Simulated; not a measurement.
A run. Input:

Input:
```yaml
crystal:
  lattice:
    - [3.6945806044, 0.0, 0.0]
    - [0.0, 3.6945806044, 0.0]
    - [0.0, 0.0, 3.6945806044]
  atoms:
    - { symbol: Mg, position: [0.0, 0.0, 0.0] }
    - { symbol: Tl, position: [0.5, 0.5, 0.5] }
kpoints:
  mp_grid: { grid: [11, 11, 11] }
hamiltonian:
  xc: pbe
  pseudopotentials: { kind: paw }
scf:
  occupations: { method: fermi_dirac, width: 0.1 }
phonons:
  method: dfpt
  response_accuracy: low
  eigenvectors: true
  rigid_motions: translations
```

Output (shortened):

```
Pseudopotential: Mg, paw, valence charge 10
Pseudopotential: Tl, paw, valence charge 13
Functional definition: PBE
Crystal: 2 atoms, lattice volume = 50.431 Å³
Basis set: ecut = 420 eV, 1021 PW (Γ), exchange–correlation on 50×50×50 points (8 copies of the dense FFT grid, shifted against one another)
Bands: 16, of which v1, the nominal top of the filled ones, is band 12 counted from 1 (11 counted from 0)
Symmetry: 48 space group operations
k-points: 126 of 1331 (irreducible under 8 space group operations, time reversal used)
SCF iter   1: F=—  HF=-13368.043170 eV  |F-HF|=—  |Δ(HF+E_count)|=         —  Δρ=1.58e-3  dr2=2.86e-3  ethr=1.77e-3  ⟨swp⟩=5.2  Hψ=9857  notcnv=0
preconditioner: auto → none
SCF iter   2: F=—  HF=-13368.041636 eV  |F-HF|=—  |Δ(HF+E_count)|=   1.53e-3  Δρ=8.63e-4  dr2=9.44e-4  ethr=1.24e-5  ⟨swp⟩=2.6  Hψ=4039  notcnv=0
SCF iter   3: F=—  HF=-13368.041336 eV  |F-HF|=—  |Δ(HF+E_count)|=   2.99e-4  Δρ=3.28e-4  dr2=6.37e-5  ethr=4.10e-6  ⟨swp⟩=2.0  Hψ=2243  notcnv=0
SCF iter   4: F=—  HF=-13368.041304 eV  |F-HF|=—  |Δ(HF+E_count)|=   3.21e-5  Δρ=1.14e-4  dr2=7.13e-6  ethr=2.77e-7  ⟨swp⟩=2.2  Hψ=3366  notcnv=0
SCF iter   5: F=—  HF=-13368.041304 eV  |F-HF|=—  |Δ(HF+E_count)|=   2.31e-7  Δρ=3.65e-5  dr2=1.03e-6  ethr=3.10e-8  ⟨swp⟩=1.8  Hψ=2149  notcnv=0
SCF iter   6: F=—  HF=-13368.041302 eV  |F-HF|=—  |Δ(HF+E_count)|=   2.65e-6  Δρ=1.71e-5  dr2=8.50e-8  ethr=4.48e-9  ⟨swp⟩=2.0  Hψ=2937  notcnv=0
SCF iter   7: F=—  HF=-13368.041302 eV  |F-HF|=—  |Δ(HF+E_count)|=   1.51e-8  Δρ=1.37e-6  dr2=7.88e-10  ethr=3.69e-10  ⟨swp⟩=2.4  Hψ=3250  notcnv=0
SCF iter   8: F=-13368.041302 eV  HF=-13368.041302 eV  |F-HF|=0.00e0  |Δ(HF+E_count)|=  8.91e-11  Δρ=7.09e-8  dr2=1.34e-12  ethr=1.00e-12  ⟨swp⟩=4.4  Hψ=10049  notcnv=0
SCF 1 converged in 8 iterations: F = -13368.041302 eV  dr2 = 1.34e-12
DFPT response loops at Γ: preconditioner auto → Kerker (q_TF=auto, 2.394 Å⁻¹) (partly filled bands, converged f_vac=0.000) …
SCF converged after 8 iterations
Free energy (F): -13368.041302 eV
Harris-Foulkes:  -13368.041302 eV  (|F-HF|=0.00e0)
Internal energy: -13368.014162 eV  (E = F + TS)
E sigma→0 (E₀):  -13368.027732 eV
Entropy (-TS):   -0.027140 eV (-13.570 meV/atom)
Fermi energy:    8.701881 eV
--- Per-component energies (eV) ---
  E_band       = -347.971666
  E_kinetic    = 409.044283
  E_local      = -2470.383498  (includes V_loc(G=0)·N_el)
  E_nonlocal   = 412.357156
  E_hartree    = 891.412204
  E_xc         = -259.284092
  E_vxc        = -179.149195  (∫ρ·V_xc dr)
  E_paw        = -10457.486680  (= ΣΔE_a)
  E_vpaw       = -302.664853  (= ΣTr[D̂ρ^β])
  E_aug_tail   = 0.000035  (compensation charges beyond the density's cutoff)
  E_ewald      = -1893.673570
  E_smearing   = -0.027140  (= −TS)
  E_closure    = 0.000000  (closes the sum)
  Σ components = -13368.041302   (vs F -13368.041302, Δ=0.00e0)
  [band-id]    e_kinetic+e_local+e_nonlocal+2·e_hartree+e_vxc+e_vpaw+e_augmentation_tail = -347.971664   (vs E_band -347.971666, Δ=1.84e-6)
--- Band table (eV; the first three rows and the last of 126) ---
  k-point 0: bands = ["-67.9689", "-34.7226", "-34.7226", "-34.7226", "-2.9900", "-2.9900", "-2.6853", "-2.6853", "-2.6853", "-0.5679", "11.0935", "11.0935", "11.0935", "11.7310", "13.8802", "13.8802"]
  k-point 1: bands = ["-67.9689", "-34.7228", "-34.7226", "-34.7226", "-2.9877", "-2.9693", "-2.6944", "-2.6944", "-2.6844", "-0.4756", "9.7574", "11.1987", "11.1987", "12.3669", "13.9266", "14.7980"]
  k-point 2: bands = ["-67.9689", "-34.7234", "-34.7225", "-34.7225", "-2.9816", "-2.9155", "-2.7185", "-2.7185", "-2.6818", "-0.1978", "8.0667", "11.5071", "11.5071", "12.7579", "14.0613", "16.7497"]
  k-point 125: bands = ["-67.9687", "-34.7248", "-34.7248", "-34.7248", "-2.9434", "-2.9412", "-2.9412", "-2.5191", "-2.5191", "4.7549", "8.3654", "8.4901", "8.4901", "10.3244", "10.8881", "10.8881"]
--- Phonons (Γ-DFPT): 2 representative perturbations + reference, on 126 of 1331 k-points (Σ response iterations 5) ---
  ASR residual: 1.241e-4 → 0.000e0 eV/Å²; symmetrization residual: 1.887e-5 eV/Å²
  ASR residual per site (eV/Å²): 1.24e-4 3.63e-5
  Γ frequencies (cm⁻¹): 0.00 0.00 0.00 137.11 137.11 137.11
  non-analytic LO–TO correction: not included (Born effective charges unavailable; polar crystals: no LO–TO splitting at Γ)
```

Cost: roughly 20 core-seconds on shared cores.

Space group Pm-3m (CsCl type). The first step of the workflow began from a Materials Project structure, measured or hypothetical; the Crystallography Open Database files this formula in space group No. 221, but the cells were not matched. Whether it is the stable phase at ambient conditions was not checked. The cell was relaxed with PBE under the symmetry of its start; of distortions, only those at the zone centre were tested. As this level gives no gap, phonon frequencies hold no LO–TO term and depend on the k-mesh and smearing (Fermi–Dirac, 0.1 eV here). Scalar-relativistic: spin–orbit coupling is off unless named, which matters more the heavier the elements.

Potentials: the later of the program's two PAW sets.

The program is a plane-wave DFT code.
